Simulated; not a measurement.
A starting guess for PtC:

```
CELL_PARAMETERS angstrom
      2.97700     0.00000     0.00000
     -1.48850     2.57816     0.00000
      0.00000     0.00000     2.90555
ATOMIC_POSITIONS crystal
  Pt 0.00000 0.00000 0.00000
  C  0.33333 0.66667 0.50000
```

Problem. What pressure does r²SCAN (plane waves, PAW) find here?

Solution. 0.2 GPa.

Problem. Cell and atoms are relaxed under the start's symmetry. What changes?

Solution. The volume grows by 0.5 % and the energy changes by -3 meV/atom; space group P-6m2. Structure at the end of this first relaxation, on a coarse k-mesh:
```
CELL_PARAMETERS angstrom
      3.00540     0.00000     0.00000
     -1.50270     2.60275     0.00000
      0.00000     0.00000     2.86434
ATOMIC_POSITIONS crystal
  Pt 0.00000 0.00000 0.00000
  C  0.33333 0.66667 0.50000
```

The start of the workflow was typed in or built on a structure type; neither database checked (COD, Materials Project) lists it. Its standing as an ambient phase is unchecked. The cell was relaxed with r²SCAN under the symmetry of its start; its stability against distortions is not shown here. No spin polarisation was allowed. Its formation energy is positive at this level, so the cell may be metastable or incomplete. Scalar-relativistic: spin–orbit coupling is off unless named, which matters more the heavier the elements.

Potentials: the earlier of the program's two PAW sets. The files were generated under PBE; for other functionals the program regenerates the frozen cores, and for LDA and PBEsol the local potential too.
